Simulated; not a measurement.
TaO3: relaxed-ion elastic tensor

Level of theory: DFT PBE, scalar-relativistic, plane waves, PAW. Plane waves to 420 eV; Γ-centred k mesh 12×12×12; Fermi-Dirac smearing of 0.15 eV. No spin polarisation.

The cell, relaxed at this level:
```xyz
4
Lattice="3.9538 0.0000 0.0000 0.0000 3.9538 0.0000 0.0000 0.0000 3.9538" Properties=species:S:1:pos:R:3 pbc="T T T"
Ta    0.0000    0.0000    0.0000
O     1.9769    0.0000    0.0000
O     0.0000    1.9769    0.0000
O     0.0000    0.0000    1.9769
```

The cell was found from a structure generator's guess, not taken from experiment. In a metal, frequencies and elastic constants depend on the k mesh and the smearing, soft modes and shear constants most. Spin–orbit coupling is left out, which matters for heavy elements.

Problem. Give the relaxed-ion elastic constants (GPa, Voigt order xx yy zz yz xz xy, on the Cartesian axes of the cell above).

Solution.
```
461.5  49.3  49.3   0.0   0.0   0.0
 49.3 461.5  49.3   0.0   0.0   0.0
 49.3  49.3 461.5   0.0   0.0   0.0
  0.0   0.0   0.0  31.8   0.0   0.0
  0.0   0.0   0.0   0.0  31.8   0.0
  0.0   0.0   0.0   0.0   0.0  31.8
```

Problem. Is the crystal stable against homogeneous strain?

Solution. Yes: the least eigenvalue of the tensor is 31.8 GPa.

Problem. And the moduli of a polycrystal (Hill averages)?

Solution. B = 187 GPa, G = 75 GPa, E = 198 GPa, ν = 0.32.

Time and hardware: the PBE elastic-constant run behind this (4 atoms in its input) took 89 s on one thread of Arm Neoverse V1, with a peak memory of 0.58 GiB. The command was `dft run input.yaml --threads 1 --pin off --max-ram 2560MiB --backend cpu --events-out ev --progress --plain --runs-dir out`. The host was shared with other jobs. The program was a development build.
